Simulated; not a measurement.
Input and command of a plane-wave DFT calculation:

```yaml
crystal:
  lattice:
    - [3.9239651138, 0.0, 0.0]
    - [-1.9619825569, 3.3982534721, 0.0]
    - [0.0, 0.0, 5.6056649184]
  atoms:
    - { symbol: Ta, position: [0.0, 0.0, 0.0] }
    - { symbol: Ta, position: [0.0, 0.0, 0.5] }
    - { symbol: Cd, position: [0.3333333333, 0.6666666667, 0.25] }
    - { symbol: Cd, position: [0.6666666667, 0.3333333333, 0.75] }
basis:
  ecutwfc: 420
kpoints:
  mp_grid: { grid: [6, 6, 4] }
hamiltonian:
  xc: pbe
scf:
  occupations: { method: gaussian, width: 0.1 }
  lower_state_search: "off"
output:
  forces: true
  stress: true
  eigenvalues: true
```

```bash
dft run input.yaml --threads 1 --pin off --max-ram 2560MiB --backend cpu --events-out ev --progress --plain --runs-dir out
```

Processor: Intel(R) Xeon(R) 6975P-C (Granite Rapids), 1 thread, on a host shared with other jobs.

Task: How long does it run, and how much memory does it take?

Result: About 1.5 s on 1 thread of Intel(R) Xeon(R) 6975P-C (Granite Rapids), on a shared host, peak memory 0.39 GiB. It solves 40 bands at 21 k points (the mesh reduced by the symmetry that the task leaves, which can be less than the crystal's) with about 1483 plane waves, in 7 SCF iterations.
